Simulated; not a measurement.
Problem. H in space group P6_3/mmc (No. 194; H on 4f) is relaxed with plane-wave PAW LDA. What lattice parameters of the conventional cell result?

Solution. a = 2.868 Å, c = 4.366 Å.

Problem. Give the free coordinates with the occupied sites.

Solution. In one choice of origin and axes:

```json
[
 {"atom": "H", "site": "4f", "symmetry": "3m.", "x": "0.3333", "y": "0.6667", "z": "0.1617"}
]
```

Problem. Is it a metal or does it have a gap at this level?

Solution. A gap of 6.43 eV, indirect.

Symmetry was held in the LDA relaxation. The substance is a gas or liquid at ambient conditions; this is its low-temperature solid. A crystal of weakly bound units computed without a dispersion correction: the cell and the soft elastic constants depend strongly on that.

Potentials: the later of the program's two PAW sets.
